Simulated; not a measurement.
LiFePO$_{4}$ in space group Pnma (No. 62; Pearson symbol oP28) at seven volumes, r²SCAN in a plane-wave PAW code, shape and atoms relaxed at each. One row is withheld.

```json
[
 {"V (Å³/atom)": "9.351", "P (GPa)": "11.61"},
 {"V (Å³/atom)": "9.659", "P (GPa)": "7.10"},
 {"V (Å³/atom)": "9.967", "P (GPa)": "3.26"},
 {"V (Å³/atom)": "10.276", "P (GPa)": "0.00"},
 {"V (Å³/atom)": "10.584", "P (GPa)": "-2.79"},
 {"V (Å³/atom)": "10.892", "P (GPa)": "-5.15"},
 {"V (Å³/atom)": "11.200", "P (GPa)": "?"}
]
```

Task: Fit the shown pressures and predict the withheld one.

Result: Third-order Birch–Murnaghan: P = (3/2)B₀(x^(7/2) − x^(5/2))[1 + (3/4)(B′ − 4)(x − 1)] with x = (V₀/V)^(2/3). Least squares on the six rows gives V₀ = 10.275 Å³/atom, B₀ = 100.3 GPa, B′ = 4.35. At V = 11.200, x = 0.9442 and P = -7.17 GPa. The run itself gave -7.14 GPa.

The first step of the workflow began from a Materials Project structure, measured or hypothetical; the Crystallography Open Database files this formula in space group No. 62, but the cells were not matched. Its standing as an ambient phase is unchecked. The r²SCAN relaxation kept the symmetry of its start, as lowered by the spin order; its stability against distortions is not shown here. The final state is antiferromagnetic, chosen from 4 collinear starts compared on coarse meshes (ties went to the first, and starts can fall back to one state), not a proven ground state. Other orbital occupations within this spin state were not tried. No Hubbard U is applied.

Potentials: the earlier of the program's two PAW sets. The files were generated under PBE; for other functionals the program regenerates the frozen cores, and for LDA and PBEsol the local potential too.
